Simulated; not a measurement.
ZrGe2P4:
```xyz
7
Lattice="3.7123 0.0000 0.0000 -1.8562 3.2150 0.0000 0.0000 0.0000 46.0000" Properties=species:S:1:pos:R:3 pbc="T T F"
P      0.0000     2.1433    18.1460
Ge     1.8562     1.0717    19.1745
P      1.8562     1.0717    21.4874
Zr     0.0000     0.0000    23.0000
P      0.0000     2.1433    24.5126
Ge     0.0000     2.1433    26.8255
P      1.8562     1.0717    27.8540
```
The layer is periodic in x and y and isolated along z.

Relaxed with PBE. Special points in fractions of this cell's reciprocal vectors: Γ (0.000, 0.000, 0.000); M (0.500, 0.000, 0.000); K (0.333, 0.333, 0.000).

Question: List the band energies nearest the Fermi level at these points for the unnamed program at the PBE level (PAW).

Answer: In eV from the Fermi level; about four levels below and three above (degenerate sets whole), none deeper than 8.9 eV; points with the same levels are listed once.

| k | below | above |
|---|---|---|
| Γ | -1.42 -1.42 -1.32 -1.32 -1.23 | 0.38 0.72 0.72 |
| M | -1.87 -1.24 -0.35 -0.30 | 0.98 1.28 1.94 |
| K | -2.98 -1.71 -1.71 -1.57 | 1.38 1.38 1.98 |

Space group P-3m1 (MA2Z4 (octahedral core, outer Z over the far inner Z)-type). The layer was typed in or built on a layer type; whether it exists free-standing was not checked. Symmetry was held in the PBE relaxation; whether a distortion lowers the energy is not shown. No spin polarisation was allowed. Scalar-relativistic: spin–orbit coupling is off unless named, which matters more the heavier the elements.

Potentials: the later of the program's two PAW sets.
